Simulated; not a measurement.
Computed properties of Ti2N

Ti2N:
```cif
data_N2Ti4
_chemical_formula_sum 'Ti4 N2'
_space_group_name_H-M_alt 'P 1'
_space_group_IT_number 1
_cell_length_a 5.26085
_cell_length_b 5.26085
_cell_length_c 5.26085
_cell_angle_alpha 134.062
_cell_angle_beta 134.062
_cell_angle_gamma 66.992
loop_
_space_group_symop_operation_xyz
  'x, y, z'
loop_
_atom_site_label
_atom_site_type_symbol
_atom_site_fract_x
_atom_site_fract_y
_atom_site_fract_z
_atom_site_occupancy
Ti1 Ti 0.98129 0.48129 0.50000 1
Ti2 Ti 0.23129 0.23129 0.00000 1
Ti3 Ti 0.76871 0.76871 0.00000 1
Ti4 Ti 0.51871 0.01871 0.50000 1
N1 N 0.75000 0.25000 0.50000 1
N2 N 0.00000 0.00000 0.00000 1
```

Space group I4_1/amd (No. 141), anti-anatase; conventional cell a = b = 4.1059 Å, c = 8.7743 Å, α = β = γ = 90.00°.

Method: PBEsol in a plane-wave PAW code. The cell and atoms are relaxed at this level. Other levels are named where they apply.

Cell and energy:

```yaml
volume_per_atom: 12.33 Å³
density: 4.93 g/cm³
Formation energy from the elements (no fitted shifts): -1.44 eV/atom
```

Electronic structure:

```yaml
electronic_character: metallic (no gap)
Density of states at the Fermi level: 0.39 states/eV per atom (mean over ±0.08 eV)
```

Mechanics:

```yaml
Bulk modulus (Birch–Murnaghan fit): 190 GPa
Pressure derivative B′: 4.1
```

Phonons:

```yaml
highest_zone_centre_frequency: 651 cm⁻¹
zone_centre_stability: no imaginary mode at Γ
```

The first step of the workflow began from a Materials Project structure, measured or hypothetical; the Crystallography Open Database files this formula in space group No. 141, but the cells were not matched. Whether it is the stable phase at ambient conditions was not checked. The cell was relaxed with PBEsol under the symmetry of its start. The run is not spin-polarised. As this level gives no gap, phonon frequencies hold no LO–TO term and depend on the k-mesh and smearing (Fermi–Dirac, 0.1 eV here). The references are the lowest solids computed at this level, not always the standard phases (solids in place of the gases).

Potentials: the later of the program's two PAW sets.
